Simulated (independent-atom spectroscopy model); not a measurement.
Calculated for a thin film: kinematic factor at the mean atomic weight, Rutherford cross section in the laboratory frame with L'Ecuyer screening, area = atoms × cross section. Energy loss, isotope splitting and nuclear resonances are left out, resolution is ideal, and atoms about as light as the ion give no peak. Conditions: 1 MeV ⁴He ions, scattering angle 120°.

Question: Every element of the compound shows at least one peak. Which elements are present, and in what ratio?

| energy (keV) | relative intensity |
| --- | --- |
| 526 | 100.0 |
| 590 | 56.9 |
| 778 | 77.7 |

In this model the signal per atom, relative to the largest, is 0.161 for the peak at 526, 0.244 for the peak at 590, 1.00 for the peak at 778.

Answer: Na₃TiF₈. Assignments: 526 F, 590 Na, 778 Ti. Intensity over signal per atom gives F 100.0/0.161 ≈ 620, Na 56.9/0.244 ≈ 230, Ti 77.7/1.00 ≈ 78, in the ratio 8 : 3 : 1.
